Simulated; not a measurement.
Zn3N2 (anti-bixbyite, Ia-3), r²SCAN (plane waves, PAW). The conduction-band minimum lies at Γ, with 1 equivalent valley. Second derivatives d²E/dk² of the lowest band at one valley (eV·Å²), along Cartesian directions:

```json
[
 {"direction": "[100]", "d²E/dk²": "432.9"},
 {"direction": "[010]", "d²E/dk²": "432.9"},
 {"direction": "[001]", "d²E/dk²": "432.9"},
 {"direction": "[110]", "d²E/dk²": "432.9"},
 {"direction": "[101]", "d²E/dk²": "432.9"},
 {"direction": "[011]", "d²E/dk²": "432.9"}
]
```

Task: Find the principal effective masses, the density-of-states mass and the conductivity mass.

Result: Off-diagonal terms follow from H_xy = H[110] − (H_xx + H_yy)/2, and m*/mₑ = 7.620 eV·Å² over each eigenvalue: 0.018, 0.018, 0.018. One valley's DOS mass (m₁m₂m₃)^(1/3) = 0.018, conductivity mass 3/(Σ 1/mᵢ) = 0.018 mₑ.

Task: What effective density of states Nc follows at 300 K for parabolic valleys?

Result: Nc = 2.509e19 × 1 × (0.018)^(3/2) ≈ 6.1e16 cm⁻³.

The cell was relaxed with r²SCAN under the symmetry of its start.

Potentials: the later of the program's two PAW sets.

Edges and masses are those of Kohn–Sham bands, whose gap is no quasiparticle gap.
